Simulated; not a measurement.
A starting guess for GeW$_{3}$:

```xyz
4
Lattice="0.0000 3.4207 3.4207 3.4207 0.0000 3.4207 3.4207 3.4207 0.0000" Properties=species:S:1:pos:R:3 pbc="T T T"
Ge     0.0000     0.0000     0.0000
W      3.4207     3.4207     3.4207
W      1.7104     1.7104     1.7104
W      5.1311     5.1311     5.1311
```

Question: What pressure does the unnamed program at the PBE level (PAW) find here?

Answer: -34.2 GPa.

Question: Cell and atoms are relaxed under the start's symmetry. What changes?

Answer: The volume shrinks by 21.2 % and the energy changes by -561 meV/atom; space group Fm-3m. Structure at the end of this first relaxation, on a coarse k-mesh:
```xyz
4
Lattice="0.0000 3.1597 3.1597 3.1597 0.0000 3.1597 3.1597 3.1597 0.0000" Properties=species:S:1:pos:R:3 pbc="T T T"
Ge     0.0000     0.0000     0.0000
W      3.1597     3.1597     3.1597
W      1.5798     1.5798     1.5798
W      4.7395     4.7395     4.7395
```

A made-up cell: these elements were put on the sites of a structure type; neither database checked (COD, Materials Project) lists it. Whether it is the stable phase at ambient conditions was not checked. The cell was relaxed with PBE under the symmetry of its start; whether a distortion lowers the energy is not shown. No spin polarisation was allowed. Scalar-relativistic: spin–orbit coupling is off unless named, which matters more the heavier the elements.

Potentials: the later of the program's two PAW sets.
